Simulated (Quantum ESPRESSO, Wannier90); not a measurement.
## SnS2 monolayer, plane waves to Wannier functions

Cell from Materials Project (mp-9984), symmetrised, no further relaxation. Level: PBEsol, no spin polarisation, no spin-orbit coupling; pw.x of Quantum ESPRESSO at 58 Ry with PseudoDojo potentials, 12×12×1 k-points, Wannier90. Density: 12×12×1 mesh, cold smearing 0.01 Ry. The layer is cut from the bulk entry, unrelaxed, and repeats every 16.9 Å along c. Spin-orbit coupling is left out although heavy elements are present.

On the energy scale of pw.x, whose zero is arbitrary, the valence-band maximum lies at -2.29 eV.

Input w.win:

```
num_bands = 8
num_wann = 8
exclude_bands = 1-5,14-26
num_iter = 800
conv_tol = 1.0e-6
conv_window = 4
write_hr = true
write_u_matrices = true
begin projections
f=0.4467,-0.4182,0.0778:s
f=0.1206,-0.2863,0.2608:s
f=0.2041,0.1719,0.3173:s
f=-0.3946,-0.1657,0.2611:s
f=-0.0297,-0.1463,-0.0287:s
f=-0.1241,0.0467,0.2440:s
f=0.2693,0.2802,-0.3626:s
f=0.1664,0.3898,0.2909:s
end projections
begin unit_cell_cart
ang
    3.6758497919    0.0000000000    0.0000000000
   -1.8379248960    3.1833793003    0.0000000000
    0.0000000000    0.0000000000   16.9219867495
end unit_cell_cart
begin atoms_frac
Sn   0.3333333333 -0.3333333333  0.0000109375
S    0.0000000000  0.0000000000 -0.0863369885
S   -0.3333333333  0.3333333333  0.0863369885
end atoms_frac
mp_grid = 12 12 1
begin kpoints
0.0000000000 0.0000000000 0.0000000000
0.0000000000 0.0833333333 0.0000000000
0.0000000000 0.1666666667 0.0000000000
... (141 more lines: the 12x12x1 mesh through Gamma)
end kpoints
```

Input of pw2wannier90.x that gives the overlap and projection files (equivalent; here they were cut from one run over all bands):

```
&inputpp
  outdir = './out'
  prefix = 'pwscf'
  seedname = 'w'
  write_amn = .true.
  write_mmn = .true.
/
```

Output w.wout (banner and timings cut):

```
                                    ------
                                    SYSTEM
                                    ------

                              Lattice Vectors (Ang)
                    a_1     3.675850   0.000000   0.000000
                    a_2    -1.837925   3.183379   0.000000
                    a_3     0.000000   0.000000  16.921987

                   Unit Cell Volume:     198.01473  (Ang^3)

                        Reciprocal-Space Vectors (Ang^-1)
                    b_1     1.709315   0.986873  -0.000000
                    b_2     0.000000   1.973747   0.000000
                    b_3     0.000000  -0.000000   0.371303

 *----------------------------------------------------------------------------*
 |   Site       Fractional Coordinate          Cartesian Coordinate (Ang)     |
 +----------------------------------------------------------------------------+
 | sn   1   0.33333  -0.33333   0.00001   |    1.83792  -1.06113   0.00019    |
 | s    1   0.00000   0.00000  -0.08634   |    0.00000   0.00000  -1.46099    |
 | s    2  -0.33333   0.33333   0.08634   |   -1.83792   1.06113   1.46099    |
 *----------------------------------------------------------------------------*
                                ------------
                                K-POINT GRID
                                ------------

             Grid size = 12 x 12 x  1      Total points =  144

 *---------------------------------- MAIN ------------------------------------*
 |  Number of Wannier Functions               :                 8             |
 |  Number of Objective Wannier Functions     :                 8             |
 |  Number of input Bloch states              :                 8             |
 |  Output verbosity (1=low, 5=high)          :                 1             |
 |  Timing Level (1=low, 5=high)              :                 1             |
 |  Optimisation (0=memory, 3=speed)          :                 3             |
 |  Length Unit                               :               Ang             |
 |  Post-processing setup (write *.nnkp)      :                 F             |
 |  Using Gamma-only branch of algorithms     :                 F             |
 *----------------------------------------------------------------------------*
 *------------------------------- WANNIERISE ---------------------------------*
 |  Total number of iterations                :               800             |
 |  Number of CG steps before reset           :                 5             |
 |  Trial step length for line search         :             2.000             |
 |  Convergence tolerence                     :         0.100E-05             |
 |  Convergence window                        :                 4             |
 |  Iterations between writing output         :                 1             |
 |  Iterations between backing up to disk     :               100             |
 |  Write r^2_nm to file                      :                 F             |
 |  Write xyz WF centres to file              :                 F             |
 |  Write on-site energies <0n|H|0n> to file  :                 F             |
 |  Use guiding centre to control phases      :                 F             |
 |  Use phases for initial projections        :                 F             |
 *----------------------------------------------------------------------------*
 *-------------------------------- PLOTTING ----------------------------------*
 |  Plotting Hamiltonian in WF basis          :                 T             |
 *----------------------------------------------------------------------------*

       ... (k-mesh section left out)

 Starting a new Wannier90 calculation ...

 Reading overlaps from w.mmn

 Reading projections from w.amn

 *------------------------------- WANNIERISE ---------------------------------*
 +--------------------------------------------------------------------+<-- CONV
 | Iter  Delta Spread     RMS Gradient      Spread (Ang^2)            |<-- CONV
 +--------------------------------------------------------------------+<-- CONV

 ------------------------------------------------------------------------------
 Initial State
  WF centre and spread    1  (  2.684680, -1.524536,  1.062465 )     2.16763933
  WF centre and spread    2  (  0.401679, -1.351167,  1.200243 )     9.15484292
  WF centre and spread    3  (  1.186287, -0.437968, -0.710457 )    50.02196067
  WF centre and spread    4  ( -0.963699, -0.107200,  0.129528 )    18.60043592
  WF centre and spread    5  (  0.193158, -0.393159, -0.723538 )     1.53756201
  WF centre and spread    6  ( -1.211165,  1.059928,  1.141225 )    10.64014443
  WF centre and spread    7  (  0.065106,  0.097688, -1.745518 )     5.71812101
  WF centre and spread    8  ( -1.278262,  0.983630, -0.343295 )    33.91764257
  Sum of centres and spreads (  1.077785, -1.672785,  0.010653 )   131.75834886

      0     0.132E+03     0.0000000000      131.7583488792  <-- CONV
        O_D=     47.6430279 O_OD=     72.4210750 O_TOT=    131.7583489 <-- SPRD
 ------------------------------------------------------------------------------
      1    -0.162E+02    18.6832586699      115.5758987406  <-- CONV
        O_D=     32.2717379 O_OD=     71.6099149 O_TOT=    115.5758987 <-- SPRD
      2    -0.196E+02     8.7134730183       96.0123506042  <-- CONV
        O_D=     20.6543557 O_OD=     63.6637490 O_TOT=     96.0123506 <-- SPRD
      3    -0.629E+01    10.8369779985       89.7229820683  <-- CONV
        O_D=     17.7269423 O_OD=     60.3017938 O_TOT=     89.7229821 <-- SPRD
      4    -0.135E+02     7.2722392282       76.2234210688  <-- CONV
        O_D=     13.1389829 O_OD=     51.3901922 O_TOT=     76.2234211 <-- SPRD
      5    -0.763E+01     6.0693592838       68.5916854751  <-- CONV
        O_D=     10.5616083 O_OD=     46.3358312 O_TOT=     68.5916855 <-- SPRD
       ... (lines left out)
    100    -0.928E-02     0.1153021384       13.1410816260  <-- CONV
        O_D=      0.0156103 O_OD=      1.4312254 O_TOT=     13.1410816 <-- SPRD
       ... (lines left out)
    200    -0.581E-05     0.0032706064       13.0126778687  <-- CONV
        O_D=      0.0153662 O_OD=      1.3030657 O_TOT=     13.0126779 <-- SPRD
       ... (lines left out)
    217    -0.874E-06     0.0017420746       13.0126374664  <-- CONV
        O_D=      0.0153666 O_OD=      1.3030249 O_TOT=     13.0126375 <-- SPRD
    218    -0.942E-06     0.0011823589       13.0126365249  <-- CONV
        O_D=      0.0153668 O_OD=      1.3030238 O_TOT=     13.0126365 <-- SPRD
    219    -0.963E-06     0.0012057306       13.0126355623  <-- CONV
        O_D=      0.0153668 O_OD=      1.3030228 O_TOT=     13.0126356 <-- SPRD
             <<<     Delta < 1.000E-06  over  4 iterations     >>>
             <<< Wannierisation convergence criteria satisfied >>>
 Final State
  WF centre and spread    1  (  3.080396, -1.778201,  1.018221 )     1.70456416
  WF centre and spread    2  ( -0.000077, -2.809193,  1.016417 )     1.70513762
  WF centre and spread    3  (  1.837939, -2.495973, -1.017461 )     1.70494015
  WF centre and spread    4  ( -1.242603,  1.405106,  1.017856 )     1.70466977
  WF centre and spread    5  ( -0.595223, -0.343693, -1.017271 )     1.70501110
  WF centre and spread    6  ( -1.837715,  1.060037,  1.856948 )     1.39163980
  WF centre and spread    7  ( -0.000160, -0.000035, -1.856916 )     1.39175183
  WF centre and spread    8  ( -1.242556,  2.839707, -1.017549 )     1.70492109
  Sum of centres and spreads ( -0.000000, -2.122245,  0.000243 )    13.01263552

         Spreads (Ang^2)       Omega I      =    11.694245957
        ================       Omega D      =     0.015366795
                               Omega OD     =     1.303022810
    Final Spread (Ang^2)       Omega Total  =    13.012635562
```
